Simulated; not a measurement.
SnH2:
```yaml
crystal:
  lattice:
    - [3.57413, 0.00000, 0.00000]
    - [-1.78706, 3.09528, 0.00000]
    - [0.00000, 0.00000, 30.00000]
  atoms:
    - { symbol: H, position: [0.33333, 0.66667, 0.47287] }
    - { symbol: Sn, position: [0.00000, 0.00000, 0.50000] }
    - { symbol: H, position: [0.66667, 0.33333, 0.52713] }
```
The layer is periodic in x and y and isolated along z.

Relaxed with r²SCAN+D4.

All from the unnamed program at the r²SCAN+D4 level (PAW), unless another level is named. Give the electronic character.

metallic.

What about the work function?

3.50 eV.

Give the gap with spin–orbit coupling.

none.

Space group P-3m1 (1T). The layer was typed in or built on a layer type; whether it exists free-standing was not checked. The r²SCAN+D4 relaxation kept the symmetry of its start; whether a distortion lowers the energy is not shown. Spin–orbit coupling is left out wherever it is not named.

Potentials: the later of the program's two PAW sets.
